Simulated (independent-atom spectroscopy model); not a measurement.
## PrB₄Os₄: electron backscattering and penetration

Material: PrB₄Os₄, density 13.445 g/cm³ (from a DFT-relaxed cell). Monte Carlo simulation with 6000 electron tracks, free-atom Dirac elastic cross sections and the Joy-Luo stopping power; no straggling, secondaries or channelling.

Beam tilt 70° from the normal.

| beam (keV) | backscatter coefficient | mean exit energy / beam energy | depth holding 99 % of tracks (nm) | median deposition depth (nm) | radius holding 90 % of exits (nm) |
| --- | --- | --- | --- | --- | --- |
| 2 | 0.64 | 0.75 | 24 | 4.1 | 15 |
| 3 | 0.64 | 0.78 | 38 | 7.7 | 24 |
| 30 | 0.68 | 0.86 | 1300 | 310 | 650 |

Run: 0.58 s of CPU time on 1 thread of Intel(R) Xeon(R) Processor @ 2.60GHz (shared host), peak memory 0.87 GiB.
